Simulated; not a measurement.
The relaxed structure here is a generated cell of NbAs: the first start was made by placing the elements on the sites of a structure type, and the end was not matched to a known phase here, so it may be hypothetical.

One stationary structure of NbAs. Calculation: r2SCAN (plane waves to 500 eV, PAW, scalar-relativistic).

```xyz
2
Lattice="3.2089 0.0000 0.0000 0.0000 3.2089 0.0000 0.0000 0.0000 3.2089" Properties=species:S:1:pos:R:3 pbc="T T T"
Nb     0.0000     0.0000     0.0000
As     1.6044     1.6044     1.6044
```

Question: Find the space group and the Wyckoff positions (tolerance 0.01 Å).

Answer: Space group Pm-3m (No. 221); a = 3.2089 Å, b = 3.2089 Å, c = 3.2089 Å, α = 90.00°, β = 90.00°, γ = 90.00°

| atom | site | symmetry | x | y | z |
|---|---|---|---|---|---|
| Nb | 1a | m-3m | 0.0000 | 0.0000 | 0.0000 |
| As | 1b | m-3m | 0.5000 | 0.5000 | 0.5000 |

This is the CsCl type.

Question: Give the shortest distances between elements (the closest pairs, up to four, under 3.6 Å).

Answer: As–Nb 2.78 Å; Nb–Nb 3.21 Å; As–As 3.21 Å.

| Item | Result |
|---|---|
| Volume per atom | 16.52 Å³ |
| Density | 8.43 g/cm³ |
| Band gap | zero (metallic) |
| Density of states at the Fermi level | about 0.41 states/eV/atom (0.05 eV Fermi–Dirac broadening, 14×14×14 k-mesh) |

No spin polarisation in the result.

The run could not lose the symmetry of its start: the end is stationary, and may be a saddle point rather than a minimum.

All atoms sit on sites fixed by symmetry, so only the cell could relax.
